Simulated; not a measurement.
GeSe:
```yaml
crystal:
  lattice:
    - [11.01630, 0.00000, 0.00000]
    - [0.00000, 3.79190, 0.00000]
    - [0.00000, 0.00000, 4.58800]
  atoms:
    - { symbol: Ge, position: [0.12537, 0.25000, 0.11771] }
    - { symbol: Ge, position: [0.87463, 0.75000, 0.88229] }
    - { symbol: Ge, position: [0.37463, 0.75000, 0.61771] }
    - { symbol: Ge, position: [0.62537, 0.25000, 0.38229] }
    - { symbol: Se, position: [0.85119, 0.25000, 0.51236] }
    - { symbol: Se, position: [0.14881, 0.75000, 0.48764] }
    - { symbol: Se, position: [0.64881, 0.75000, 0.01236] }
    - { symbol: Se, position: [0.35119, 0.25000, 0.98764] }
```

This is the r²SCAN+D4-relaxed structure.

**Question.** All from r²SCAN+D4 in a plane-wave PAW code, unless another level is named. Predict the HSE06 gap on the r²SCAN+D4 cell.

**Answer.** 1.38 eV.

**Question.** And the band gap?

**Answer.** 1.07 eV (direct).

**Question.** Next, the electron effective mass with spin–orbit coupling?

**Answer.** 0.097, 1.3, 2.6 mₑ (principal values).

**Question.** What about the valence-band maximum?

**Answer.** at Γ.

**Question.** What about the weight of the conduction-edge state by species (Voronoi cells)?

**Answer.** Ge 70 %, Se 30 %.

**Question.** Next, the weight of the valence-edge state by species (Voronoi cells)?

**Answer.** Se 67 %, Ge 33 %.

Space group Pnma. Symmetry was held in the r²SCAN+D4 relaxation; of distortions, only those at the zone centre were tested. Scalar-relativistic: spin–orbit coupling is off unless named, which matters more the heavier the elements.

Potentials: the later of the program's two PAW sets.
